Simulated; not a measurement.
TiPbO3 (cubic perovskite)

```xyz
5
Lattice="3.9192 0.0000 0.0000 0.0000 3.9192 0.0000 0.0000 0.0000 3.9192" Properties=species:S:1:pos:R:3 pbc="T T T"
Pb     0.0000     0.0000     0.0000
Ti     1.9596     1.9596     1.9596
O      0.0000     1.9596     1.9596
O      1.9596     1.9596     0.0000
O      1.9596     0.0000     1.9596
```

The slice is a {100} plane (indices of the conventional cell) through the point (0.500, 0.500, 0.000) (fractional), spanned by u = [100] and v = [010] in vectors of this cell: u (3.92 Å) and v (3.92 Å, at 90° to u). It covers one period; positions are fractions (u, v).

All values below come from PBEsol (plane waves to 420 eV, PAW, scalar-relativistic). k mesh 9×9×9. These are valence fields of a PAW run, semicore shells included where kept as valence: close to a nucleus they are smooth pseudo fields. Spin-orbit coupling is left out, though Pb is heavy. This is a high-temperature form of TiPbO3. TiPbO3 is run without spin polarisation. TiPbO3 was relaxed with its symmetry unable to fall.

Three fields on this plane, each scaled to ten steps between its own extremes (0 low, 9 high; the total valence density on a logarithmic scale, the potential cut 8 eV below its top; x marks points blanked near nuclei; v = 0 in the bottom row):

Map A
```
|xxxxxx88999888888899988xxxxx|
|xxxxxx88998887778889988xxxxx|
|xxxxx6888877666667788886xxxx|
|xxxxx7887765443445677887xxxx|
|xxx67787654211111245678776xx|
|8888887642100000001246788888|
|8888876420000000000024678888|
|9998764200000000000002467899|
|999875200000xxxxx00000257899|
|9987641000xxxxxxxxx000146789|
|8887520000xxxxxxxxx000025788|
|988641000xxxxxxxxxxx00014688|
|887641000xxxxxxxxxxx00014678|
|887631000xxxxxxxxxxx00013678|
|887641000xxxxxxxxxxx00014678|
|988641000xxxxxxxxxxx00014688|
|8887520000xxxxxxxxx000025788|
|9987641000xxxxxxxxx000146789|
|999875200000xxxxx00000257899|
|9998764200000000000002467899|
|8888876420000000000024678888|
|8888887642100000001246788888|
|xxx67787654211111245678776xx|
|xxxxx7887765443445677887xxxx|
|xxxxx6888877666667788886xxxx|
|xxxxxx88998887778889988xxxxx|
|xxxxxx88999888888899988xxxxx|
|xxxxxx88999898889899988xxxxx|
```

Map B
```
|xxxxxx75321000000012357xxxxx|
|xxxxxx65321100000112356xxxxx|
|xxxxx7643221111111223467xxxx|
|xxxxx6543222222222223456xxxx|
|xxx76544333344444333344567xx|
|7766544334455666554433445667|
|5554443445667777766544344455|
|4333333456789999987654333333|
|222223456789xxxxx98765432222|
|1112234678xxxxxxxxx876432211|
|0011235689xxxxxxxxx986532110|
|000124579xxxxxxxxxxx97542100|
|000124679xxxxxxxxxxx97642100|
|000124679xxxxxxxxxxx97642100|
|000124679xxxxxxxxxxx97642100|
|000124579xxxxxxxxxxx97542100|
|0011235689xxxxxxxxx986532110|
|1112234678xxxxxxxxx876432211|
|222223456789xxxxx98765432222|
|4333333456789999987654333333|
|5554443445667777766544344455|
|7766544334455666554433445667|
|xxx76544333344444333344567xx|
|xxxxx6543222222222223456xxxx|
|xxxxx7643221111111223467xxxx|
|xxxxxx65321100000112356xxxxx|
|xxxxxx75321000000012357xxxxx|
|xxxxxx75421000000012457xxxxx|
```

Map C
```
|xxxxxx72001122322110027xxxxx|
|xxxxxx62111233333211126xxxxx|
|xxxxx9411123444443211149xxxx|
|xxxxx5211234556554321125xxxx|
|xxx95321234567776543212359xx|
|8764222234567888765432222467|
|2221112345666666666543211122|
|0011123455543212345554321110|
|001123455420xxxxx02455432110|
|0112345652xxxxxxxxx256543211|
|1123456640xxxxxxxxx046654321|
|223456763xxxxxxxxxxx36765432|
|223457862xxxxxxxxxxx26875432|
|233467861xxxxxxxxxxx16876433|
|223457862xxxxxxxxxxx26875432|
|223456763xxxxxxxxxxx36765432|
|1123456640xxxxxxxxx046654321|
|0112345652xxxxxxxxx256543211|
|001123455420xxxxx02455432110|
|0011123455543212345554321110|
|2221112345666666666543211122|
|8764222234567888765432222467|
|xxx95321234567776543212359xx|
|xxxxx5211234556554321125xxxx|
|xxxxx9411123444443211149xxxx|
|xxxxxx62111233333211126xxxxx|
|xxxxxx72001122322110027xxxxx|
|xxxxxx82000122222100028xxxxx|
```

Assign the maps to these fields: density of the lowest conduction band (whole band as if filled, smooth part); valence electron density; electrostatic potential energy of an electron, from the cell's mean.

A is the electrostatic potential energy of an electron, from the cell's mean; B is the valence electron density; C is the density of the lowest conduction band (whole band as if filled, smooth part).
